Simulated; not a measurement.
Input file for the program:

Input:
```yaml
crystal:
  lattice:
    - [-2.6587968547, 2.6587968547, 2.6587968547]
    - [2.6587968547, -2.6587968547, 2.6587968547]
    - [2.6587968547, 2.6587968547, -2.6587968547]
  atoms:
    - { symbol: K, position: [0.0, 0.0, 0.0] }
kpoints:
  mp_grid: { grid: [11, 11, 11] }
hamiltonian:
  xc: r2scan
  dispersion: d4
  pseudopotentials: { kind: paw }
scf:
  occupations: { method: gaussian, width: 0.1 }
relax:
  f_tol: 0.01
  max_steps: 60
  cell: { stress_tol: 0.004 }
output: { eigenvalues: true }
```

Output (shortened):

```
Pseudopotential: K, paw, valence charge 9
Functional definition: r2SCAN
Crystal: 1 atoms, lattice volume = 75.182 Å³
Basis set: ecut = 500 eV, 1865 PW (Γ), exchange–correlation on 144×144×144 points (64 copies of the dense FFT grid, shifted against one another)
Bands: 9, of which v1, the nominal top of the filled ones, is band 5 counted from 1 (4 counted from 0)
Symmetry: 48 space group operations
Space group: Im-3m (ITA 229), of the structure as read, at distance tolerance 4.2e-5 Å
k-points: 56 of 1331
SCF iter   1: F=—  HF=-1542.501768 eV  |F-HF|=—  |Δ(HF+E_count)|=         —  Δρ=2.22e-3  dr2=1.45e-3  dr2_τ=1.35e-4  ethr=1.77e-3  ⟨swp⟩=5.2  Hψ=3773  notcnv=0
preconditioner: auto → Kerker (q_TF=auto, 1.915 Å⁻¹)
SCF iter   2: F=—  HF=-1542.501668 eV  |F-HF|=—  |Δ(HF+E_count)|=   9.99e-5  Δρ=1.12e-3  dr2=3.87e-4  dr2_τ=1.99e-5  ethr=1.61e-5  ⟨swp⟩=2.5  Hψ=1370  notcnv=0  defer=18
SCF iter   3: F=—  HF=-1542.502264 eV  |F-HF|=—  |Δ(HF+E_count)|=   5.96e-4  Δρ=2.02e-4  dr2=5.02e-5  dr2_τ=4.63e-6  ethr=4.30e-6  ⟨swp⟩=2.3  Hψ=695  notcnv=0  defer=18
SCF iter   4: F=—  HF=-1542.502311 eV  |F-HF|=—  |Δ(HF+E_count)|=   4.68e-5  Δρ=7.03e-5  dr2=6.80e-6  dr2_τ=1.84e-7  ethr=5.57e-7  ⟨swp⟩=2.5  Hψ=710  notcnv=0  defer=18
SCF iter   5: F=—  HF=-1542.502313 eV  |F-HF|=—  |Δ(HF+E_count)|=   1.64e-6  Δρ=1.33e-5  dr2=1.07e-7  dr2_τ=1.33e-8  ethr=7.55e-8  ⟨swp⟩=2.6  Hψ=741  notcnv=0  defer=18
SCF iter   6: F=-1542.502313 eV  HF=-1542.502313 eV  |F-HF|=2.80e-9  |Δ(HF+E_count)|=   2.05e-7  Δρ=1.41e-6  dr2=1.28e-9  dr2_τ=8.03e-11  ethr=1.11e-9  ⟨swp⟩=6.2  Hψ=2910  notcnv=0
SCF 1 converged in 6 iterations: F = -1542.502313 eV  dr2 = 1.28e-9
relax step   1: F+E_penalty+E_count = -1542.50231288 eV  Δ(F+E_penalty+E_count) = +0.000e0 eV  max|allowed force component| = 0.000e0 eV/Å  Δτ_max = 0.0000 Å  P = +0.014 GPa  Ω = 75.182 Å³  (6 SCF iters, dr2 threshold 1.00e-7 eV, accepted)
Crystal: 1 atoms, lattice volume = 75.214 Å³
Basis set: ecut = 500 eV, 1961 PW (Γ), exchange–correlation on 144×144×144 points (64 copies of the dense FFT grid, shifted against one another)
iter 1 solved again at ethr=5.83e-10 eV; its pass at ethr=3.10e-3 eV (dr2=5.24e-8 eV) is discarded
SCF iter   1: F=—  HF=-1542.502312 eV  |F-HF|=—  |Δ(HF+E_count)|=         —  Δρ=4.60e-6  dr2=2.21e-8  dr2_τ=8.43e-7  ethr=5.83e-10  ⟨swp⟩=2.0  Hψ=4146  notcnv=0
preconditioner: auto → Kerker (q_TF=auto, 1.915 Å⁻¹)
SCF iter   2: F=—  HF=-1542.502315 eV  |F-HF|=—  |Δ(HF+E_count)|=   2.59e-6  Δρ=1.80e-6  dr2=2.01e-9  dr2_τ=1.13e-9  ethr=2.46e-10  ⟨swp⟩=2.3  Hψ=778  notcnv=0
SCF iter   3: F=—  HF=-1542.502315 eV  |F-HF|=—  |Δ(HF+E_count)|=   4.53e-9  Δρ=1.17e-6  dr2=9.27e-10  dr2_τ=5.67e-11  ethr=5.55e-12  ⟨swp⟩=4.5  Hψ=1755  notcnv=0
SCF iter   4: F=-1542.502315 eV  HF=-1542.502315 eV  |F-HF|=3.64e-11  |Δ(HF+E_count)|=   1.07e-9  Δρ=3.10e-7  dr2=8.72e-11  dr2_τ=6.15e-12  ethr=5.55e-12  ⟨swp⟩=4.4  Hψ=1901  notcnv=0
SCF 2 converged in 4 iterations: F = -1542.502315 eV  dr2 = 8.72e-11
relax step   2: F+E_penalty+E_count = -1542.50231485 eV  Δ(F+E_penalty+E_count) = -1.966e-6 eV  max|allowed force component| = 0.000e0 eV/Å  Δτ_max = 0.0000 Å  P = +0.013 GPa  Ω = 75.214 Å³  energy of the carried Pulay correction = -7.270e-7 eV  (4 SCF iters, …
Crystal: 1 atoms, lattice volume = 75.485 Å³
iter 1 solved again at ethr=4.22e-8 eV; its pass at ethr=3.10e-3 eV (dr2=3.80e-6 eV) is discarded
SCF iter   1: F=—  HF=-1542.502137 eV  |F-HF|=—  |Δ(HF+E_count)|=         —  Δρ=3.94e-5  dr2=1.66e-6  dr2_τ=5.87e-5  ethr=4.22e-8  ⟨swp⟩=2.0  Hψ=4144  notcnv=0
preconditioner: auto → Kerker (q_TF=auto, 1.914 Å⁻¹)
SCF iter   2: F=—  HF=-1542.502319 eV  |F-HF|=—  |Δ(HF+E_count)|=   1.82e-4  Δρ=1.19e-5  dr2=8.02e-8  dr2_τ=8.63e-8  ethr=1.85e-8  ⟨swp⟩=2.3  Hψ=780  notcnv=0
SCF iter   3: F=—  HF=-1542.502319 eV  |F-HF|=—  |Δ(HF+E_count)|=   1.64e-7  Δρ=7.77e-6  dr2=3.60e-8  dr2_τ=3.85e-9  ethr=8.91e-10  ⟨swp⟩=2.1  Hψ=761  notcnv=0
SCF iter   4: F=—  HF=-1542.502319 eV  |F-HF|=—  |Δ(HF+E_count)|=   2.24e-8  Δρ=1.74e-6  dr2=3.51e-9  dr2_τ=1.65e-10  ethr=4.00e-10  ⟨swp⟩=2.0  Hψ=706  notcnv=0
SCF iter   5: F=—  HF=-1542.502319 eV  |F-HF|=—  |Δ(HF+E_count)|=   3.56e-9  Δρ=1.41e-6  dr2=1.45e-9  dr2_τ=2.76e-10  ethr=3.90e-11  ⟨swp⟩=2.1  Hψ=710  notcnv=0
SCF iter   6: F=—  HF=-1542.502319 eV  |F-HF|=—  |Δ(HF+E_count)|=   1.73e-9  Δρ=7.07e-7  dr2=4.65e-10  dr2_τ=4.11e-11  ethr=1.62e-11  ⟨swp⟩=2.5  Hψ=705  notcnv=0
SCF iter   7: F=-1542.502319 eV  HF=-1542.502319 eV  |F-HF|=8.41e-12  |Δ(HF+E_count)|=  2.14e-10  Δρ=1.81e-7  dr2=3.07e-11  dr2_τ=3.09e-12  ethr=4.43e-12  ⟨swp⟩=3.9  Hψ=1406  notcnv=0
SCF 3 converged in 7 iterations: F = -1542.502319 eV  dr2 = 3.07e-11
relax step   3: F+E_penalty+E_count = -1542.50231930 eV  Δ(F+E_penalty+E_count) = -4.447e-6 eV  max|allowed force component| = 0.000e0 eV/Å  Δτ_max = 0.0000 Å  P =  0.000 GPa  Ω = 75.485 Å³  energy of the carried Pulay correction = -6.810e-6 eV  (7 SCF iters, …
Crystal: 1 atoms, lattice volume = 75.485 Å³
iter 1 solved again at ethr=1.14e-7 eV; its pass at ethr=3.10e-3 eV (dr2=1.02e-5 eV) is discarded
SCF iter   1: F=—  HF=-1542.502327 eV  |F-HF|=—  |Δ(HF+E_count)|=         —  Δρ=3.25e-6  dr2=6.27e-10  dr2_τ=2.87e-9  ethr=1.14e-7  ⟨swp⟩=3.3  Hψ=5396  notcnv=0
preconditioner: auto → Kerker (q_TF=auto, 1.914 Å⁻¹)
SCF iter   2: F=—  HF=-1542.502326 eV  |F-HF|=—  |Δ(HF+E_count)|=   1.13e-6  Δρ=1.71e-6  dr2=1.94e-10  dr2_τ=2.80e-10  ethr=6.96e-12  ⟨swp⟩=2.5  Hψ=847  notcnv=0
SCF iter   3: F=—  HF=-1542.502326 eV  |F-HF|=—  |Δ(HF+E_count)|=   9.82e-9  Δρ=1.05e-7  dr2=3.84e-12  dr2_τ=7.52e-12  ethr=2.16e-12  ⟨swp⟩=2.0  Hψ=761  notcnv=0
SCF iter   4: F=—  HF=-1542.502326 eV  |F-HF|=—  |Δ(HF+E_count)|=  3.05e-11  Δρ=4.55e-8  dr2=7.75e-13  dr2_τ=2.56e-13  ethr=4.27e-14 (applied; sched 1.00e-12)  ⟨swp⟩=2.0  Hψ=761  notcnv=0
SCF iter   5: F=-1542.502326 eV  HF=-1542.502326 eV  |F-HF|=4.55e-13  |Δ(HF+E_count)|=  4.55e-13  Δρ=4.68e-9  dr2=2.09e-14  dr2_τ=2.68e-15  ethr=1.00e-12  ⟨swp⟩=2.5  Hψ=1768  notcnv=0
SCF 4 converged in 5 iterations: F = -1542.502326 eV  dr2 = 2.09e-14
relax step   4: F+E_penalty+E_count = -1542.50232629 eV  Δ(F+E_penalty+E_count) = -6.994e-6 eV  max|allowed force component| = 0.000e0 eV/Å  Δτ_max = 0.0000 Å  P =  0.000 GPa  Ω = 75.485 Å³  stress off target by 3.79e-5 GPa  SCF on the basis re-selected at …
basis re-selected at this cell: Δ(F+E_penalty+E_count) = -6.994e-6 eV, ΔP = +0.000 GPa vs the last step
SCF converged after 5 iterations
Stability not checked: this state was not tested for a lower state beside it, because too few of the mixer's solves of this state at the end of the SCF gave a …
Free energy (F): -1542.502326 eV
Harris-Foulkes:  -1542.502326 eV  (|F-HF|=4.55e-13)
Internal energy: -1542.499497 eV  (E = F + TS)
E sigma→0 (E₀):  -1542.500912 eV
Entropy (-TS):   -0.002829 eV (-2.829 meV/atom)
Fermi energy:    1.733345 eV
--- Per-component energies (eV) ---
  E_band       = -150.470366
  E_kinetic    = 252.182671
  E_local      = -759.640447  (includes V_loc(G=0)·N_el)
  E_nonlocal   = 12.768744
  E_hartree    = 271.115471
  E_xc         = -132.228350
  E_vxc        = -184.019245  (∫ρ·V_xc dr)
  E_paw        = -787.896213  (= ΣΔE_a)
  E_vpaw       = -25.171164  (= ΣTr[D̂ρ^β])
  E_aug_tail   = -0.000002  (compensation charges beyond the density's cutoff)
  E_vtau       = 11.178139  (kinetic-family band-sum trace: ∫τ·v_τ [+ j·A + Jᵃ·Aᵃ] dr)
  E_ewald      = -398.584811
  E_disp       = -0.020376  (pairwise vdW)
  E_core_change = -0.196185  (= ΣΔE_core)
  E_smearing   = -0.002829  (= −TS)
  E_closure    = 0.000000  (closes the sum)
  Σ components = -1542.502326   (vs F -1542.502326, Δ=0.00e0)
  [band-id]    e_kinetic+e_local+e_nonlocal+2·e_hartree+e_vxc+e_vpaw+e_augmentation_tail+e_vtau = -150.470363   (vs E_band -150.470366, Δ=2.80e-6)
--- Forces (eV/Å), atoms counted from 1 ---
  atom   1  K      0.00000000     0.00000000     0.00000000
  max |Σ_I F_I| component: 0.0 eV/Å
--- Stress (GPa, compression-positive) ---
       -0.000038       0.000000       0.000000
        0.000000      -0.000038       0.000000
        0.000000       0.000000      -0.000038
  P = ⅓ Tr σ =  0.0000 GPa ( 0.000 kbar)
--- Band table (eV; the first three rows and the last of 56) ---
  k-point 0: bands = ["-31.8899", "-14.5634", "-14.5634", "-14.5634", "-0.5593", "6.4352", "6.4352", "6.4352", "7.3703"]
  k-point 1: bands = ["-31.8896", "-14.5686", "-14.5651", "-14.5634", "-0.4519", "6.2496", "6.2856", "6.5178", "7.1779"]
  k-point 2: bands = ["-31.8888", "-14.5825", "-14.5697", "-14.5634", "-0.1350", "5.5683", "5.9535", "6.7631", "7.1199"]
  k-point 55: bands = ["-31.8832", "-14.6093", "-14.6085", "-14.6085", "3.3556", "3.5508", "5.3988", "5.3988", "5.4326"]
--- Relaxed structure (3 steps of the walk, 3 accepted, 1 SCFs on fresh bases) ---
  F+E_penalty+E_count = -1542.50232629 eV   max|allowed force component| = 0.000e0 eV/Å   (the final SCF, on the basis selected at the relaxed cell)
  cell:  # Å, volume = 75.4845 Å³
    - [-2.6623552099575774, 2.6623552099575774, 2.6623552099575774]
    - [2.6623552099575774, -2.6623552099575774, 2.6623552099575774]
    - [2.6623552099575774, 2.6623552099575774, -2.6623552099575774]
  atoms:
    - { symbol: K, position: [0.0, 0.0, 0.0] }
```

Cost: very roughly 21 core-seconds on shared cores.

The cell was relaxed with r²SCAN+D4 under the symmetry of its start. The pairwise dispersion correction was not fitted to metals.

Potentials: the later of the program's two PAW sets.

The program is a plane-wave DFT code.
